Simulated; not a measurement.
Cr2O3 (corundum), relaxed and computed with several functionals (plane waves, PAW).

| functional | a (Å) | c (Å) | V (Å³/atom) | gap (eV) | ΔH_f (eV/atom) | B₀ by P(V) fit (GPa) | electron conductivity mass (mₑ) |
|---|---|---|---|---|---|---|---|
| PBE | 4.938 | 13.807 | 9.72 | 1.60 | -1.96 | 204 | 3.5 |
| r²SCAN | 4.944 | 13.642 | 9.63 | 2.58 | -2.41 | 233 | 2.5 |
| PBEsol | 4.842 | 13.731 | 9.29 | 1.38 | -1.98 | 215 | 1.9 |

Spin orders computed, not proven ground states: Cr2O3, corundum with PBE antiferromagnetic; Cr2O3, corundum with r²SCAN antiferromagnetic; Cr2O3, corundum with PBEsol antiferromagnetic. All cells were relaxed under the symmetry of their starts (and spin orders); stability against distortions was not tested throughout. Cells of antiferromagnets are given as chemical subcells. No Hubbard U is applied.

Potentials: the later of the program's two PAW sets.

The program is a plane-wave DFT code.

Formation energies count from the lowest solids of the elements computed at the same level, not from gases.
